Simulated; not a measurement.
Au2Ir:
```xyz
3
Lattice="4.6207 0.0000 0.0000 -2.3104 4.0016 0.0000 0.0000 0.0000 26.0000" Properties=species:S:1:pos:R:3 pbc="T T F"
Au     0.0000     2.6678    13.0000
Au     2.3104     1.3339    13.0000
Ir     0.0000     0.0000    13.0000
```
The layer is periodic in x and y and isolated along z.

Relaxed with PBE. Special points in fractions of this cell's reciprocal vectors: Γ (0.000, 0.000, 0.000); M (0.500, 0.000, 0.000); K (0.333, 0.333, 0.000).

Q: List the band energies nearest the Fermi level at these points for DFT-PBE with PAW potentials.

A: In eV from the Fermi level; about four levels below and three above (degenerate sets whole), none deeper than 8.9 eV; points with the same levels are listed once.

```tsv
k	below	above
Γ	-2.35 -0.01 -0.01 -0.01	1.35 5.55 5.62
M	-1.50 -0.71 -0.15 -0.07	0.21 0.68 2.27
K	-1.73 -0.26 -0.26 -0.18	0.01 0.01 5.88 5.88
```

Space group P6/mmm. The layer was typed in or built on a layer type; whether it exists free-standing was not checked. It is flat by the symmetry kept. The PBE relaxation kept the symmetry of its start; its stability against distortions is not shown here. No spin polarisation was allowed. Spin–orbit coupling is left out wherever it is not named.

Potentials: the later of the program's two PAW sets.
